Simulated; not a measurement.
GaS2 and its competing phases

Theory: DFT PBE, scalar-relativistic, plane waves, PAW. All cells share a 420 eV cutoff and Γ-centred k meshes spaced at most about 0.3 Å⁻¹ (about 0.25 or finer for metals, 2π included). No spin polarisation.

Energies over the elements count from the elements' standard structures at the same level, with no fitted energy shifts.

Temperature and zero-point effects are left out. The reference form of S is held partly by dispersion forces, which this level lacks.

The competitors are the elements and 2 reference phases of this chemical system (from databases or known types: Ga2S3, GaS), relaxed at the same level; other known phases may be missing.

The candidate was reached from: random cell.

Space group Fd-3m:1 (No. 227). a = 10.395 Å, b = 10.395 Å, c = 10.395 Å, α = 90.00°, β = 90.00°, γ = 90.00°
```csv
atom,site,symmetry,x,y,z
Ga,8a,-43m,0.5000,0.0000,0.5000
S,16c,.-3m,0.6250,0.8750,0.3750
```

Question: Into what would it decompose?

Answer: Its formation energy is 0.242 eV/atom. The lowest competing mixture at this composition is this:

```tsv
phase	space group	source	share of atoms	ΔE_f (eV/atom)
S	-	element	0.1667	-0.0011
Ga2S3	Cc (No. 9)	COD	0.8333	-0.671
```

The lowest database cell of S (-0.0011) lies slightly below the reference, hence the non-zero entry.

The mixture lies at -0.559 eV/atom, and the candidate lies 0.80 eV/atom above it. The candidate matches no cell in the subsets of the Crystallography Open Database and the Materials Project at hand. The margin is far too high for a likely synthesis. It has the beta-cristobalite type.
